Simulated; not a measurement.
Input file for the program:

Input:
```yaml
crystal:
  lattice:
    - [1.6458078322, 0.950207595, 5.2544562066]
    - [-1.6458078322, 0.950207595, 5.2544562066]
    - [0.0, -1.9004151899, 5.2544562066]
  atoms:
    - { symbol: Sn, position: [0.5, 0.5, 0.5] }
    - { symbol: Be, position: [0.0, 0.0, 0.0] }
    - { symbol: N, position: [0.9029816828, 0.9029816828, 0.9029816828] }
    - { symbol: N, position: [0.0970183172, 0.0970183172, 0.0970183172] }
kpoints:
  mp_grid: { grid: [10, 10, 10] }
basis: { xc_grid: 2 }
hamiltonian:
  xc: pbesol
  pseudopotentials: { kind: paw }
scf:
  occupations: { method: gaussian, width: 0.01 }
relax:
  f_tol: 0.002
  max_steps: 60
  cell: { stress_tol: 0.015 }
output: { eigenvalues: true }
```

Output (shortened):

```
basis.fft_grid_basis auto: the FFT boxes are laid along the combinations [[1, 0, -1], [0, 1, -1], [0, 0, 1]] of the cell's own vectors, 3.292, 3.292 and 5.588 …
Pseudopotential: Sn, paw, valence charge 14
Pseudopotential: Be, paw, valence charge 2
Pseudopotential: N, paw, valence charge 5
Functional definition: PBEsol
Crystal: 4 atoms, lattice volume = 49.303 Å³
Basis set: ecut = 420 eV, 989 PW (Γ), FFT grids on a1−a3, a2−a3, a3, exchange–correlation on 48×48×80 points (8 copies of the dense FFT grid, shifted against one another)
Bands: 17, of which v1, the nominal top of the filled ones, is band 13 counted from 1 (12 counted from 0)
Symmetry: 12 space group operations
Space group: R-3m (ITA 166), of the structure as read, at distance tolerance 3.7e-5 Å
k-points: 116 of 1000
SCF 1 converged in 6 iterations: F = -6797.822735 eV  dr2 = 3.72e-8
relax step   1: F+E_penalty+E_count = -6797.82273501 eV  Δ(F+E_penalty+E_count) = +0.000e0 eV  max|allowed force component| = 4.042e-3 eV/Å  Δτ_max = 0.0000 Å  P = +0.009 GPa  Ω = 49.303 Å³  (6 SCF iters, dr2 threshold 1.00e-7 eV, accepted)
Crystal: 4 atoms, lattice volume = 49.297 Å³
SCF 2 converged in 6 iterations: F = -6797.822752 eV  dr2 = 5.99e-13
relax step   2: F+E_penalty+E_count = -6797.82275177 eV  Δ(F+E_penalty+E_count) = -1.676e-5 eV  max|allowed force component| = 5.192e-3 eV/Å  Δτ_max = 0.0005 Å  P = +0.003 GPa  Ω = 49.297 Å³  energy of the carried Pulay correction = +1.883e-5 eV  (6 SCF …
Crystal: 4 atoms, lattice volume = 49.303 Å³
SCF 3 converged in 6 iterations: F = -6797.822738 eV  dr2 = 1.61e-13
relax step   3: F+E_penalty+E_count = -6797.82273836 eV  Δ(F+E_penalty+E_count) = -3.352e-6 eV  max|allowed force component| = 3.375e-4 eV/Å  Δτ_max = 0.0002 Å  P =  0.000 GPa  Ω = 49.303 Å³  energy of the carried Pulay correction = +9.314e-7 eV  (6 SCF iters, accepted)
Crystal: 4 atoms, lattice volume = 49.303 Å³
SCF 4 converged in 9 iterations: F = -6797.822751 eV  dr2 = 6.84e-13
relax step   4: F+E_penalty+E_count = -6797.82275115 eV  Δ(F+E_penalty+E_count) = -1.278e-5 eV  max|allowed force component| = 3.164e-4 eV/Å  Δτ_max = 0.0000 Å  P =  0.000 GPa  Ω = 49.303 Å³  stress off target by 1.96e-2 GPa  SCF on the basis re-selected at …
Crystal: 4 atoms, lattice volume = 49.305 Å³
SCF 5 converged in 7 iterations: F = -6797.822744 eV  dr2 = 4.15e-15
relax step   5: F+E_penalty+E_count = -6797.82274426 eV  Δ(F+E_penalty+E_count) = +6.888e-6 eV  max|allowed force component| = 1.859e-4 eV/Å  Δτ_max = 0.0001 Å  P = -0.002 GPa  Ω = 49.305 Å³  energy of the carried Pulay correction = -7.214e-6 eV  (7 SCF …
Crystal: 4 atoms, lattice volume = 49.305 Å³
SCF 6 converged in 10 iterations: F = -6797.822748 eV  dr2 = 5.95e-16
relax step   6: F+E_penalty+E_count = -6797.82274824 eV  Δ(F+E_penalty+E_count) = -3.987e-6 eV  max|allowed force component| = 1.877e-4 eV/Å  Δτ_max = 0.0000 Å  P = -0.002 GPa  Ω = 49.305 Å³  stress off target by 3.62e-3 GPa  SCF on the basis re-selected at …
SCF converged after 10 iterations
Free energy (F): -6797.822748 eV
Harris-Foulkes:  -6797.822748 eV  (|F-HF|=3.64e-12)
Internal energy: -6797.822748 eV  (E = F + TS)
E sigma→0 (E₀):  -6797.822748 eV
Fermi energy:    8.935895 eV
--- Per-component energies (eV) ---
  E_band       = -78.623237
  E_kinetic    = 469.741260
  E_local      = -1710.994301  (includes V_loc(G=0)·N_el)
  E_nonlocal   = 69.440627
  E_hartree    = 884.139885
  E_xc         = -514.925144
  E_vxc        = -266.589739  (∫ρ·V_xc dr)
  E_paw        = -4376.529568  (= ΣΔE_a)
  E_vpaw       = -408.501040  (= ΣTr[D̂ρ^β])
  E_aug_tail   = 0.000187  (compensation charges beyond the density's cutoff)
  E_ewald      = -1619.046263
  E_core_change = 0.350569  (= ΣΔE_core)
  E_smearing   =  0.000000  (= −TS)
  E_closure    = 0.000000  (closes the sum)
  Σ components = -6797.822748   (vs F -6797.822748, Δ=0.00e0)
--- Forces (eV/Å), atoms counted from 1 ---
  atom   1  Sn     0.00000000     0.00000000     0.00000000
  atom   2  Be     0.00000000     0.00000000     0.00000000
  atom   3  N      0.00000000     0.00000000     0.00018774
  atom   4  N      0.00000000     0.00000000    -0.00018774
  max |Σ_I F_I| component: 2.78e-17 eV/Å
--- Stress (GPa, compression-positive) ---
       -0.001413       0.000000       0.000000
        0.000000      -0.001413       0.000000
        0.000000       0.000000      -0.003616
  P = ⅓ Tr σ = -0.0021 GPa (-0.021 kbar)
--- Band table (eV; the first three rows and the last of 116) ---
  k-point 0: bands = ["-12.1057", "-12.0844", "-12.0844", "-11.9288", "-11.9288", "-7.3724", "-5.0861", "2.2255", "6.4150", "7.1887", "7.1887", "8.0671", "8.0671", "9.6003", "12.6639", "15.4057", "16.9251"]
  k-point 1: bands = ["-12.1123", "-12.0842", "-12.0662", "-11.9441", "-11.9301", "-7.2473", "-4.9792", "2.2900", "6.1848", "6.5292", "7.0286", "7.5984", "8.0072", "10.4153", "13.2110", "14.4443", "17.0912"]
  k-point 2: bands = ["-12.1834", "-12.0410", "-12.0243", "-11.9723", "-11.9271", "-6.8783", "-4.7023", "2.4081", "4.7691", "6.5276", "6.6286", "6.6532", "7.8633", "11.6767", "12.7550", "14.5626", "17.3425"]
  k-point 115: bands = ["-12.1053", "-12.0846", "-12.0846", "-11.9287", "-11.9287", "-7.3187", "-5.1935", "2.6321", "5.3495", "7.5952", "7.5952", "7.6209", "7.6209", "11.7293", "11.8132", "14.9506", "17.3489"]
--- Relaxed structure (4 steps of the walk, 3 accepted, 2 SCFs on fresh bases) ---
  F+E_penalty+E_count = -6797.82274824 eV   max|allowed force component| = 1.877e-4 eV/Å   (the final SCF, on the basis selected at the relaxed cell)
  cell:  # Å, volume = 49.3051 Å³
    - [1.6457502654518492, 0.9501743587941921, 5.255012019423223]
    - [-1.6457502654518492, 0.9501743587941921, 5.255012019423223]
    - [0.0, -1.9003487175383784, 5.2550120194322645]
  atoms:
    - { symbol: Sn, position: [0.5, 0.5, 0.5] }
    - { symbol: Be, position: [0.0, 0.0, 0.0] }
    - { symbol: N, position: [0.9029925713665978, 0.9029925713665978, 0.9029925713665978] }
    - { symbol: N, position: [0.09700742863340234, 0.09700742863340234, 0.09700742863340232] }
```

Cost: roughly 40 core-seconds on shared cores.

The start of the workflow was typed in or built on a structure type; neither database checked (COD, Materials Project) lists it. Whether it is the stable phase at ambient conditions was not checked. The cell was relaxed with PBEsol under the symmetry of its start; whether a distortion lowers the energy is not shown. Spin–orbit coupling is left out wherever it is not named.

Potentials: the later of the program's two PAW sets.

The program is a plane-wave DFT code.
